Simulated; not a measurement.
Na2S (anti-fluorite), frozen-phonon scan

Relaxed Na2S (anti-fluorite):

```yaml
crystal:
  lattice:
    - [0.00000, 6.56784, 6.56784]
    - [3.28392, 3.28392, 6.56784]
    - [3.28392, 3.28392, 0.00000]
  atoms:
    - { symbol: Na, position: [0.00000, 0.25000, 0.25000] }
    - { symbol: Na, position: [0.50000, 0.25000, 0.25000] }
    - { symbol: Na, position: [0.00000, 0.75000, 0.75000] }
    - { symbol: Na, position: [0.50000, 0.75000, 0.75000] }
    - { symbol: S, position: [0.00000, 0.00000, 0.00000] }
    - { symbol: S, position: [0.50000, 0.00000, 0.00000] }
```

A phonon eigenvector at X = (0.5, 0.5, 0.0) is frozen into this cell: atom i moves by Q times the vector below, so Q is the largest atomic displacement, in Å. The cell is held. It is one choice among 2 degenerate patterns. (q is in reciprocal vectors of the primitive cell; the cell shown is doubled to hold the pattern.)

| atom | x | y | z |
|---|---|---|---|
| Na1 | 0.631 | 0.000 | 0.000 |
| Na2 | -0.631 | 0.000 | 0.000 |
| Na3 | 0.631 | 0.000 | 0.000 |
| Na4 | -0.631 | 0.000 | 0.000 |
| S5 | 0.000 | 1.000 | 0.000 |
| S6 | 0.000 | -1.000 | 0.000 |

All values below come from PBE (plane waves to 420 eV, PAW, scalar-relativistic). k mesh 9×9×9 (Γ-centred), Fermi-Dirac smearing 0.05 eV. The energy includes the smearing's −TS. Stress and pressure are positive under compression. Na2S was relaxed with its symmetry unable to fall. ΔE is measured from the undisplaced structure.

```csv
Q (Å),ΔE (meV/cell),−dE/dQ from forces (eV/Å),P (GPa)
-0.180,135.3,1.507,-0.05
-0.150,93.9,1.254,-0.03
-0.120,60.1,1.002,-0.02
-0.090,33.8,0.751,-0.01
-0.060,15.0,0.500,0.00
-0.030,3.8,0.250,0.00
0.000,0.0,0.000,0.00
0.030,3.8,-0.250,0.00
0.060,15.0,-0.500,0.00
0.090,33.8,-0.751,-0.01
0.120,60.1,-1.002,-0.02
0.150,93.9,-1.254,-0.03
0.180,135.3,-1.507,-0.05
```

What the scan shows:

| Item | Value |
|---|---|
| Energy at Q = 0.180 Å | 135.3 meV/cell |
| Space group of the distorted cell | Cmcm (No. 63), lowered from Fm-3m |
| Symmetry of the curve | even: the same for both signs |
| Shape of the curve | a single well with its minimum at or next to zero displacement |
| Harmonic wavenumber from the curvature (finite differences) | 150 cm⁻¹ |
| Wavenumber by perturbation theory (DFPT, on another k mesh) | 150 cm⁻¹ |

(A displaced cell: forces are minus the slopes of the energy, force constants its curvatures, and phonons follow from these.)
